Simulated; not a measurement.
The relaxed structure here is a generated cell of TiC: the first start was made by placing the elements on the sites of a structure type, and the end was not matched to a known phase here, so it may be hypothetical. Known forms of TiC include space group No. 225.

A relaxed structure of TiC. Space group P4/mmm (No. 123). Calculation: r2SCAN (plane waves to 500 eV, PAW, scalar-relativistic).

```cif
data_CTi
_chemical_formula_sum 'C1 Ti1'
_space_group_name_H-M_alt 'P4/mmm'
_space_group_IT_number 123
_space_group_name_Hall '-P 4 2'
_cell_length_a 2.58756
_cell_length_b 2.58756
_cell_length_c 2.93406
_cell_angle_alpha 90.000
_cell_angle_beta 90.000
_cell_angle_gamma 90.000
loop_
_atom_site_label
_atom_site_type_symbol
_atom_site_symmetry_multiplicity
_atom_site_Wyckoff_symbol
_atom_site_fract_x
_atom_site_fract_y
_atom_site_fract_z
_atom_site_occupancy
C1 C 1 d 0.50000 0.50000 0.50000 1
Ti1 Ti 1 a 0.00000 0.00000 0.00000 1
```

```json
{
  "volume_per_atom": "9.82 Å³",
  "density": "5.06 g/cm³",
  "band_gap": "no gap (metallic)",
  "Density of states at the Fermi level": "about 0.60 states/eV/atom (0.05 eV Fermi–Dirac broadening, 18×18×16 k-mesh)",
  "shortest_distances": "C–Ti 2.35 Å; C–C 2.59 Å; Ti–Ti 2.59 Å",
  "k-mesh": "18×18×16"
}
```

Band energies at high-symmetry points (eV from the Fermi level; labels of this space group; no spin-orbit coupling), from −5 eV up to 1.4 eV:

```csv
point,energies
Γ,-1.86 -1.84 -0.28
X,-2.67 -0.67 -0.10
M,-3.52 -3.52 -0.01 1.02 1.02
Z,-1.31 -0.44 -0.44
R,-4.35 -3.34 -0.97
A,–
```

No spin polarisation in the result.

The run could not lower the symmetry of its start; a shaken copy of this end point relaxes with r2SCAN to P6₃/mmc (No. 194), 1.07 eV/atom lower.
